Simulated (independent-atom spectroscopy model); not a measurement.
**X-ray reflectivity of BaTiO₃ / WO₃ / Al₂O₃ / ZnSe / Si**

Model calculation of the specular X-ray reflectivity by Parratt recursion with Névot-Croce roughness and Henke factors; no beam divergence or background; θ is the grazing angle of incidence, not 2θ. Photon energy 6930.3 eV; layers from the top.

```
 layer  density (g/cm³)  thickness (nm)  roughness of its top (nm)
BaTiO₃             5.98            6.09                       0.17
   WO₃             6.62            32.9                       0.22
 Al₂O₃             3.78            15.6                       0.83
  ZnSe             4.59            7.85                       0.81
    Si             2.33       substrate                       0.33
```

(θ (°), log₁₀ R): (0.070, -0.02), (0.090, -0.03), (0.110, -0.04), (0.130, -0.04), (0.150, -0.05), (0.170, -0.06), (0.190, -0.07), (0.210, -0.08), (0.230, -0.09), (0.250, -0.10), (0.270, -0.11), (0.290, -0.13), (0.310, -0.15), (0.330, -0.18), (0.350, -0.22), (0.370, -0.29), (0.390, -0.46), (0.410, -0.80), (0.430, -0.88), (0.450, -1.15), (0.470, -1.31), (0.490, -1.47), (0.510, -1.30), (0.530, -1.46), (0.550, -1.97), (0.570, -1.70), (0.590, -1.60), (0.610, -1.81), (0.630, -1.92), (0.650, -1.98), (0.670, -2.17), (0.690, -2.03), (0.710, -1.88), (0.730, -2.05), (0.750, -2.46), (0.770, -2.35), (0.790, -2.20), (0.810, -2.31), (0.830, -2.39), (0.850, -2.34)

The reflectivity stays below one half from 0.39° on. Away from its ends the grid shows 5 minima deeper than 0.02 in log₁₀ R, and log₁₀ R is -2.3 at 0.85°.
